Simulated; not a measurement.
LaN in space group P6_3mc (No. 186; La on 2b, N on 2b) at seven volumes, LDA (plane waves, PAW), shape and atoms relaxed at each. One row is withheld.

| V (Å³/atom) | P (GPa) | gap on the k-mesh (eV) |
|---|---|---|
| 18.952 | 11.14 | 0.82 |
| 19.577 | 6.68 | 0.90 |
| 20.202 | 2.99 | 0.94 |
| 20.827 | 0.00 | 0.95 |
| 21.451 | -2.52 | 0.96 |
| 22.076 | ? | ? |
| 22.701 | -6.81 | 0.99 |

**Question.** Fit the shown pressures and predict the withheld one.

**Answer.** P = (3/2)B₀(x^(7/2) − x^(5/2))[1 + (3/4)(B′ − 4)(x − 1)] with x = (V₀/V)^(2/3). Least squares on the six rows gives V₀ = 20.821 Å³/atom, B₀ = 95.0 GPa, B′ = 4.55. At V = 22.076, x = 0.9617 and P = -4.87 GPa. The run itself gave -4.76 GPa.

**Question.** Do the same for the gap.

**Answer.** A parabola in y = ln(V/V₀) gives E_g = 0.96 + (0.8)y + (-6)y² eV; at y = 0.0585 that is 0.98 eV. The run gave 0.97 eV.

The workflow started from a Materials Project entry (that database holds measured and hypothetical structures alike); the Crystallography Open Database copy checked does not list it. COD files the formula under space group No. 225, so this cell is another polymorph or a model. Whether it is the stable phase at ambient conditions was not checked. The cell was relaxed with LDA under the symmetry of its start; phonons on a q-mesh show no instability. Spin–orbit coupling is left out wherever it is not named.

Potentials: the later of the program's two PAW sets.
